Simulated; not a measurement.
A starting guess for NiO:

```xyz
2
Lattice="0.0000 2.0101 2.0101 2.0101 0.0000 2.0101 2.0101 2.0101 0.0000" Properties=species:S:1:pos:R:3 pbc="T T T"
O      0.0000     0.0000     0.0000
Ni     2.0101     2.0101     2.0101
```
Starting moments (μB, in the order of the atoms O Ni): 0.0 2.0.

What pressure does plane-wave PAW PBEsol find here?

17.8 GPa.

Cell and atoms are relaxed under the start's symmetry. What changes?

The volume grows by 7.0 % and the energy changes by -29 meV/atom; space group Fm-3m. Structure at the end of this first relaxation, on a coarse k-mesh:
```xyz
2
Lattice="0.0000 2.0558 2.0558 2.0558 0.0000 2.0558 2.0558 2.0558 0.0000" Properties=species:S:1:pos:R:3 pbc="T T T"
O      0.0000     0.0000     0.0000
Ni     2.0558     2.0558     2.0558
```

The relaxation shown is PBEsol with ferromagnetic order and ends in a metallic state with 1.16 μB per cell, not in NiO's antiferromagnetic, insulating ground state. The runs shown start from the moments given; the last run of the workflow is antiferromagnetic, chosen from 3 collinear starts compared on coarse meshes with r²SCAN (ties went to the first, and starts can fall back to one state), not a proven ground state. Textbook magnetic order: antiferromagnetic.

Potentials: the later of the program's two PAW sets.
